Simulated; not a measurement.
## Which starts lead to the lowest Ge₂Pt₃ cell?

Computed with DFT PBE, scalar-relativistic, plane waves, PAW. The screen uses 420 eV, coarse Γ-centred meshes (up to 0.6 Å⁻¹ on the start cell), Gaussian smearing of 0.2 eV, tolerances of 0.08 eV/Å and 0.8 GPa and 16 steps at most, with the symmetry of each start kept. No spin polarisation. Energies are free energies per atom, good to about 0.1 eV/atom between metallic cells, end volumes are rough, and groups of ends are read at 0.1 Å.

The candidates are structure types from databases with the species swapped, cells proposed by chemical analogy and random cells on Wyckoff sites, with guessed sizes.

```tsv
#	made from	sites	V start (Å³/atom)
1	proposed by analogy (P-6m2)	Ge 1a, 1d; Pt 2i, 1c	16.5
2	random sites (Pm-3m)	Ge 1b, 1a; Pt 3c	19.5
3	Ga3Ni2 cell (P-3m1)	Ge 2d; Pt 1a, 2d	15.9
4	random sites (Pm-3m)	Ge 1a, 1b; Pt 3d	17.9
5	Zr3Cd2 cell (Pmmm)	Ge 1h, 1d; Pt 1c, 1b, 1a	23.2
6	proposed by analogy (P4/mbm)	Ge 4g; Pt 4h, 2a	16.5
7	proposed by analogy (I4/mmm)	Ge 4e; Pt 2a, 4e	16.5
8	P2Rh3 cell (P-4m2)	Ge 2g; Pt 1a, 2g	15.0
9	random sites (P6/mmm)	Ge 2d; Pt 3g	18.2
10	random sites (P4/mmm)	Ge 2g; Pt 1a, 2e	16.7
11	proposed by analogy (P-3m1)	Ge 2d; Pt 1a, 2d	16.5
12	random sites (P-6m2)	Ge 1b, 1a; Pt 2h, 1f	18.6
13	Fe3Ge2 cell (P-6m2)	Ge 1f, 1c; Pt 2g, 1e	16.4
14	proposed by analogy (R32)	Ge 6c; Pt 9e	16.5
15	random sites (P4mm)	Ge 2c; Pt 1b, 1a, 1a	20.0
16	random sites (P-6m2)	Ge 2g; Pt 1b, 2h	17.5
17	random sites (P6/mmm)	Ge 2c; Pt 2e, 1a	21.0
18	Sn3Pt2 cell (P6_3/mmc)	Ge 4f; Pt 4f, 2b	16.2
19	random sites (P-6m2)	Ge 2g; Pt 1a, 2h	19.5
20	Yb2S3 cell (R-3c)	Ge 12c; Pt 18e	17.6
21	random sites (P4/mmm)	Ge 2g; Pt 1a, 2h	17.0
```

Task: Which candidates end lowest after the short relaxation, and how do the others rank?

Result: The lowest end has space group P-4m2 (No. 115) and 17.0 Å³/atom; only candidate 8 reaches it. The lowest start before relaxing, candidate 8, is that one. 2 other ends lie within 0.1 eV/atom of it, so the top isn't resolved yet.

| # | E start (eV/atom) | E end (eV/atom) | end group | V end (Å³/atom) | finished | same end as |
| --- | --- | --- | --- | --- | --- | --- |
| 8 | 0.17 | 0.00 | P-4m2 | 17.0 | yes | - |
| 3 | 0.39 | 0.05 | P-3m1 | 17.5 | yes | - |
| 11 | 0.30 | 0.05 | P-3m1 | 17.5 | yes | 3 |
| 14 | 0.34 | 0.06 | R32 | 18.9 | yes | - |
| 20 | 0.47 | 0.14 | R-3c | 17.0 | yes | - |
| 12 | 1.99 | 0.16 | P-6m2 | 17.3 | yes | - |
| 18 | 0.23 | 0.17 | P6_3/mmc | 17.4 | yes | - |
| 7 | 0.30 | 0.19 | I4/mmm | 15.9 | yes | - |
| 21 | 2.39 | 0.19 | P4/mmm | 17.2 | yes | - |
| 1 | 0.25 | 0.20 | P-6m2 | 17.4 | yes | - |
| 13 | 0.27 | 0.20 | P-6m2 | 17.4 | yes | 1 |
| 6 | 0.55 | 0.23 | P4/mbm | 16.1 | yes | - |
| 19 | 1.72 | 0.29 | P-6m2 | 19.8 | stopped early | - |
| 16 | 1.20 | 0.30 | P-6m2 | 19.5 | yes | 19 |
| 15 | 1.41 | 0.37 | P4mm | 19.9 | yes | - |
| 10 | 4.80 | 0.49 | P4/mmm | 23.9 | yes | - |
| 2 | 0.84 | 0.83 | Pm-3m | 20.5 | yes | - |
| 4 | 0.97 | 0.83 | Pm-3m | 20.5 | yes | 2 |
| 9 | 22.03 | 1.03 | P6/mmm | 28.6 | stopped early | - |
| 5 | 3.18 | 1.15 | Pmmm | 24.9 | yes | - |
| 17 | 3.18 | 1.40 | P6/mmm | 27.4 | yes | - |

Energies count from the lowest end; groups are read at 0.1 Å. Cells stopped early, at the step cap or the time limit, are upper bounds. Ends are matched loosely, so a merged end can be a slightly distorted copy, and ends listed apart can be strained forms of one structure.

These runs have no spin–orbit coupling, which can matter for Pt. The runs shown took about 32 CPU minutes on Intel(R) Xeon(R) Processor @ 2.50GHz (Skylake/Cascade Lake), a shared host. Some structure types and database cells were kept out of the candidates from the start, so a known form may be missing.
